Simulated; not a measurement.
The start is a generated cell, P placed in the AFLOW prototype A_mP4_4_2a (as in Te). The structure is fully relaxed (lattice and positions, P = 0) with PBE (plane waves to 420 eV, PAW, scalar-relativistic). The first steps use a coarse 9×4×6 k-mesh.

Input geometry:
```
CELL_PARAMETERS angstrom
      2.52333     0.00000     0.00000
      0.00000     6.10753     0.00000
     -0.18295     0.00000     3.86521
ATOMIC_POSITIONS crystal
  P  0.25000 0.73000 0.48000
  P  0.75000 0.23000 0.52000
  P  0.48000 0.50000 0.02000
  P  0.52000 0.00000 0.98000
```

| Quantity | Value |
|---|---|
| Largest initial force | about 1.1 eV/Å, on P1, P2 (atoms numbered as listed) |
| Outcome | The space group goes from P2₁ (No. 4) to Pm-3m (No. 221); the end is simple cubic type, with 1 atom in the primitive cell |
| Energy released | 0.40 to 0.42 eV/atom (the two k-meshes of the run give this range) |
| Volume change | -1.3 %, from 14.89 to 14.69 Å³/atom |
| Shortest distances (start → end) | The closest pairs of elements (up to four, under 3.6 Å), start → end: P–P 2.36 → 2.45 Å |
| Optimiser moves | 11 |

Relaxed structure:

```cif
data_P
_chemical_formula_sum 'P1'
_space_group_name_H-M_alt 'Pm-3m'
_space_group_IT_number 221
_space_group_name_Hall '-P 4 2 3'
_cell_length_a 2.44923
_cell_length_b 2.44923
_cell_length_c 2.44923
_cell_angle_alpha 90.000
_cell_angle_beta 90.000
_cell_angle_gamma 90.000
loop_
_atom_site_label
_atom_site_type_symbol
_atom_site_symmetry_multiplicity
_atom_site_Wyckoff_symbol
_atom_site_fract_x
_atom_site_fract_y
_atom_site_fract_z
_atom_site_occupancy
P1 P 1 a 0.00000 0.00000 0.00000 1
```

Final values are on a 19×19×19 k-mesh of the relaxed cell. No spin polarisation in the result. The relaxed primitive cell holds an odd number of electrons. A magnetic state may lie lower.

The run could not lose the symmetry of its start.

The relaxed structure has the type that P is known to take under pressure; here it was relaxed at zero pressure, from a generated start.
